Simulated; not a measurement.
A run. Input:

Input:
```yaml
crystal:
  lattice:
    - [0.0, 1.945, 1.945]
    - [1.945, 0.0, 1.945]
    - [1.945, 1.945, 0.0]
  atoms:
    - { symbol: Pd, position: [0.0, 0.0, 0.0] }
kpoints:
  mp_grid: { grid: [14, 14, 14] }
basis: { xc_grid: 2 }
hamiltonian:
  xc: pbesol
  pseudopotentials: { kind: paw }
scf:
  occupations: { method: gaussian, width: 0.1 }
relax:
  f_tol: 0.02
  max_steps: 150
  cell: {}
output: { eigenvalues: true }
```

Output (shortened):

```
Pseudopotential: Pd, paw, valence charge 18
Functional definition: PBEsol
Crystal: 1 atoms, lattice volume = 14.716 Å³
Basis set: ecut = 420 eV, 283 PW (Γ), exchange–correlation on 40×40×40 points (8 copies of the dense FFT grid, shifted against one another)
Bands: 13, of which v1, the nominal top of the filled ones, is band 9 counted from 1 (8 counted from 0)
Symmetry: 48 space group operations
Space group: Fm-3m (ITA 225), of the structure as read, at distance tolerance 2.5e-5 Å
k-points: 104 of 2744
SCF iter   1: F=—  HF=-6906.645104 eV  |F-HF|=—  |Δ(HF+E_count)|=         —  Δρ=1.07e-2  dr2=1.38e-2  ethr=1.77e-3  ⟨swp⟩=5.0  Hψ=7818  notcnv=0
preconditioner: auto → none
SCF iter   2: F=—  HF=-6906.641571 eV  |F-HF|=—  |Δ(HF+E_count)|=   3.53e-3  Δρ=2.57e-3  dr2=5.41e-4  ethr=7.68e-5  ⟨swp⟩=1.0  Hψ=2185  notcnv=0
SCF iter   3: F=—  HF=-6906.641445 eV  |F-HF|=—  |Δ(HF+E_count)|=   1.26e-4  Δρ=6.74e-4  dr2=1.47e-5  ethr=3.01e-6  ⟨swp⟩=2.1  Hψ=1685  notcnv=0
SCF iter   4: F=—  HF=-6906.641450 eV  |F-HF|=—  |Δ(HF+E_count)|=   5.67e-6  Δρ=7.74e-5  dr2=5.60e-7  ethr=8.16e-8  ⟨swp⟩=2.7  Hψ=2174  notcnv=0
iter 5 did not close the SCF: its close was put off for the readings that it lacked (scf_convergence_deferred on its scf_iter line)
SCF iter   5: F=-6906.641451 eV  HF=-6906.641451 eV  |F-HF|=3.97e-9  |Δ(HF+E_count)|=   1.87e-7  Δρ=8.70e-6  dr2=4.48e-9  ethr=3.11e-9  ⟨swp⟩=2.2  Hψ=2101  notcnv=0
SCF iter   6: F=-6906.641451 eV  HF=-6906.641451 eV  |F-HF|=1.20e-10  |Δ(HF+E_count)|=   1.31e-9  Δρ=1.17e-6  dr2=1.41e-10  ethr=2.49e-11  ⟨swp⟩=2.0  Hψ=4063  notcnv=0
SCF 1 converged in 6 iterations: F = -6906.641451 eV  dr2 = 1.41e-10
relax step   1: F+E_penalty+E_count = -6906.64145057 eV  Δ(F+E_penalty+E_count) = +0.000e0 eV  max|allowed force component| = 0.000e0 eV/Å  Δτ_max = 0.0000 Å  P = -2.053 GPa  Ω = 14.716 Å³  (6 SCF iters, dr2 threshold 1.00e-7 eV, accepted)
Crystal: 1 atoms, lattice volume = 14.451 Å³
iter 1 solved again at ethr=3.34e-6 eV; its pass at ethr=3.10e-3 eV (dr2=6.02e-4 eV) is discarded
SCF iter   1: F=—  HF=-6906.642089 eV  |F-HF|=—  |Δ(HF+E_count)|=         —  Δρ=2.08e-3  dr2=5.54e-4  ethr=3.34e-6  ⟨swp⟩=1.2  Hψ=8979  notcnv=0
preconditioner: auto → none
SCF iter   2: F=—  HF=-6906.641999 eV  |F-HF|=—  |Δ(HF+E_count)|=   9.03e-5  Δρ=1.31e-3  dr2=1.25e-4  ethr=3.08e-6  ⟨swp⟩=2.0  Hψ=1855  notcnv=0
SCF iter   3: F=—  HF=-6906.641965 eV  |F-HF|=—  |Δ(HF+E_count)|=   3.43e-5  Δρ=4.79e-4  dr2=1.56e-5  ethr=6.93e-7  ⟨swp⟩=2.2  Hψ=1951  notcnv=0
SCF iter   4: F=—  HF=-6906.641963 eV  |F-HF|=—  |Δ(HF+E_count)|=   1.88e-6  Δρ=8.38e-5  dr2=4.14e-7  ethr=8.65e-8  ⟨swp⟩=1.0  Hψ=1352  notcnv=0
SCF iter   5: F=-6906.641963 eV  HF=-6906.641963 eV  |F-HF|=6.88e-10  |Δ(HF+E_count)|=   3.28e-8  Δρ=7.94e-6  dr2=3.23e-9  ethr=5.56e-10  ⟨swp⟩=3.5  Hψ=3737  notcnv=0
SCF 2 converged in 5 iterations: F = -6906.641963 eV  dr2 = 3.23e-9
relax step   2: F+E_penalty+E_count = -6906.64196283 eV  Δ(F+E_penalty+E_count) = -5.123e-4 eV  max|allowed force component| = 0.000e0 eV/Å  Δτ_max = 0.0000 Å  P = +1.592 GPa  Ω = 14.451 Å³  energy of the carried Pulay correction = +7.311e-5 eV  (5 SCF iters, …
Crystal: 1 atoms, lattice volume = 14.566 Å³
iter 1 solved again at ethr=4.57e-7 eV; its pass at ethr=3.10e-3 eV (dr2=8.23e-5 eV) is discarded
SCF iter   1: F=—  HF=-6906.642506 eV  |F-HF|=—  |Δ(HF+E_count)|=         —  Δρ=8.93e-4  dr2=1.03e-4  ethr=4.57e-7  ⟨swp⟩=2.1  Hψ=8815  notcnv=0
preconditioner: auto → none
SCF iter   2: F=—  HF=-6906.642489 eV  |F-HF|=—  |Δ(HF+E_count)|=   1.75e-5  Δρ=5.61e-4  dr2=2.30e-5  ethr=4.57e-7  ⟨swp⟩=2.0  Hψ=1867  notcnv=0
SCF iter   3: F=—  HF=-6906.642483 eV  |F-HF|=—  |Δ(HF+E_count)|=   5.86e-6  Δρ=2.06e-4  dr2=2.97e-6  ethr=1.28e-7  ⟨swp⟩=2.3  Hψ=1978  notcnv=0
SCF iter   4: F=-6906.642482 eV  HF=-6906.642482 eV  |F-HF|=9.36e-10  |Δ(HF+E_count)|=   3.20e-7  Δρ=3.76e-5  dr2=8.58e-8  ethr=5.56e-10  ⟨swp⟩=3.0  Hψ=4837  notcnv=0
SCF 3 converged in 4 iterations: F = -6906.642482 eV  dr2 = 8.58e-8
relax step   3: F+E_penalty+E_count = -6906.64248250 eV  Δ(F+E_penalty+E_count) = -5.197e-4 eV  max|allowed force component| = 0.000e0 eV/Å  Δτ_max = 0.0000 Å  P = -0.036 GPa  Ω = 14.566 Å³  energy of the carried Pulay correction = +4.134e-5 eV  (4 SCF iters, …
Crystal: 1 atoms, lattice volume = 14.566 Å³
iter 1 solved again at ethr=8.79e-9 eV; its pass at ethr=3.10e-3 eV (dr2=1.58e-6 eV) is discarded
SCF iter   1: F=—  HF=-6906.642436 eV  |F-HF|=—  |Δ(HF+E_count)|=         —  Δρ=3.76e-5  dr2=7.93e-8  ethr=8.79e-9  ⟨swp⟩=2.8  Hψ=11119  notcnv=0
preconditioner: auto → none
SCF iter   2: F=—  HF=-6906.642436 eV  |F-HF|=—  |Δ(HF+E_count)|=   8.89e-9  Δρ=2.24e-5  dr2=2.19e-8  ethr=4.40e-10  ⟨swp⟩=2.5  Hψ=1890  notcnv=0
SCF iter   3: F=—  HF=-6906.642436 eV  |F-HF|=—  |Δ(HF+E_count)|=   1.05e-8  Δρ=9.67e-6  dr2=1.23e-8  ethr=1.22e-10  ⟨swp⟩=2.4  Hψ=2111  notcnv=0
SCF iter   4: F=-6906.642436 eV  HF=-6906.642436 eV  |F-HF|=2.73e-12  |Δ(HF+E_count)|=   2.13e-9  Δρ=3.88e-7  dr2=6.29e-12  ethr=1.00e-12  ⟨swp⟩=4.6  Hψ=6513  notcnv=0
SCF 4 converged in 4 iterations: F = -6906.642436 eV  dr2 = 6.29e-12
relax step   4: F+E_penalty+E_count = -6906.64243615 eV  Δ(F+E_penalty+E_count) = +4.635e-5 eV  max|allowed force component| = 0.000e0 eV/Å  Δτ_max = 0.0000 Å  P = -0.029 GPa  Ω = 14.566 Å³  stress off target by 2.93e-2 GPa  SCF on the basis re-selected at …
basis re-selected at this cell: Δ(F+E_penalty+E_count) = +4.635e-5 eV, ΔP = +0.007 GPa vs the last step
SCF converged after 4 iterations
Stability not checked: this state was not tested for a lower state beside it, because too few of the mixer's solves of this state at the end of the SCF gave a …
Free energy (F): -6906.642436 eV
Harris-Foulkes:  -6906.642436 eV  (|F-HF|=2.73e-12)
Internal energy: -6906.627084 eV  (E = F + TS)
E sigma→0 (E₀):  -6906.634760 eV
Entropy (-TS):   -0.015352 eV (-15.352 meV/atom)
Fermi energy:    19.989861 eV
--- Per-component energies (eV) ---
  E_band       = -133.977931
  E_kinetic    = 513.587336
  E_local      = -1730.603894  (includes V_loc(G=0)·N_el)
  E_nonlocal   = 219.171928
  E_hartree    = 702.336684
  E_xc         = -167.814665
  E_vxc        = -211.351106  (∫ρ·V_xc dr)
  E_paw        = -3684.740208  (= ΣΔE_a)
  E_vpaw       = -329.455823  (= ΣTr[D̂ρ^β])
  E_aug_tail   = 0.000245  (compensation charges beyond the density's cutoff)
  E_ewald      = -2758.867035
  E_core_change = 0.302524  (= ΣΔE_core)
  E_smearing   = -0.015352  (= −TS)
  E_closure    = 0.000000  (closes the sum)
  Σ components = -6906.642436   (vs F -6906.642436, Δ=0.00e0)
  [band-id]    e_kinetic+e_local+e_nonlocal+2·e_hartree+e_vxc+e_vpaw+e_augmentation_tail = -133.977945   (vs E_band -133.977931, Δ=-1.35e-5)
--- Forces (eV/Å), atoms counted from 1 ---
  atom   1  Pd     0.00000000     0.00000000     0.00000000
  max |Σ_I F_I| component: 0.0 eV/Å
--- Stress (GPa, compression-positive) ---
       -0.029287       0.000000       0.000000
        0.000000      -0.029287       0.000000
        0.000000       0.000000      -0.029287
  P = ⅓ Tr σ = -0.0293 GPa (-0.293 kbar)
--- Band table (eV; the first three rows and the last of 104) ---
  k-point 0: bands = ["-64.1244", "-29.6300", "-29.6300", "-29.6300", "12.6418", "17.0741", "17.0741", "17.0741", "18.7423", "18.7423", "36.9323", "41.7027", "41.7027"]
  k-point 1: bands = ["-64.1215", "-29.6519", "-29.6331", "-29.6331", "12.8294", "17.0068", "17.1392", "17.1392", "18.7111", "18.7111", "37.1333", "40.5942", "41.9247"]
  k-point 2: bands = ["-64.1135", "-29.7130", "-29.6418", "-29.6418", "13.3550", "16.8635", "17.2904", "17.2904", "18.6672", "18.6672", "37.4216", "38.6386", "42.5375"]
  k-point 103: bands = ["-64.0470", "-29.9445", "-29.8893", "-29.7953", "15.4686", "16.0491", "17.0260", "18.7226", "20.2976", "27.9229", "29.8365", "30.3729", "31.6908"]
--- Relaxed structure (3 steps of the walk, 3 accepted, 1 SCFs on fresh bases) ---
  F+E_penalty+E_count = -6906.64243615 eV   max|allowed force component| = 0.000e0 eV/Å   (the final SCF, on the basis selected at the relaxed cell)
  cell:  # Å, volume = 14.5656 Å³
    - [0.0, 1.9383505600597013, 1.9383505600597013]
    - [1.9383505600597013, 0.0, 1.9383505600597013]
    - [1.9383505600597013, 1.9383505600597013, 0.0]
  atoms:
    - { symbol: Pd, position: [0.0, 0.0, 0.0] }
```

Cost: roughly 7 core-seconds on shared cores.

Symmetry was held in the PBEsol relaxation. No spin polarisation was allowed. Spin–orbit coupling is left out wherever it is not named.

Potentials: the later of the program's two PAW sets.

The program is a plane-wave DFT code.
